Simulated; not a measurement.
Data:

ZrGeTe:
Space group P4/nmm, origin choice 1 (No. 129); a = 3.783 Å, b = 3.783 Å, c = 9.829 Å, α = 90.00°, β = 90.00°, γ = 90.00°

| atom | site | symmetry | x | y | z |
|---|---|---|---|---|---|
| Zr | 2c | 4mm | 0.5000 | 0.0000 | 0.2209 |
| Ge | 2a | -4m2 | 0.0000 | 0.0000 | 0.0000 |
| Te | 2c | 4mm | 0.0000 | 0.5000 | 0.3522 |

This is the PBE-relaxed structure.

All from plane-wave PAW PBE, unless another level is named. Give the electronic character.

metallic (no gap).

Give the formation energy from the elements (no fitted shifts).

-0.80 eV/atom.

Give the density of states at the Fermi level.

0.15 states/eV per atom (mean over ±0.08 eV).

The first step of the workflow began from a Materials Project structure, measured or hypothetical; the Crystallography Open Database files this formula in space group No. 129, but the cells were not matched. Its standing as an ambient phase is unchecked. The cell was relaxed with PBE under the symmetry of its start; its stability against distortions is not shown here. No spin polarisation was allowed. A crystal of weakly bound layers computed without a dispersion correction: the cell and the soft elastic constants depend strongly on that. The references are the lowest solids computed at this level, not always the standard phases. Scalar-relativistic: spin–orbit coupling is off unless named, which matters more the heavier the elements.

Potentials: the earlier of the program's two PAW sets.
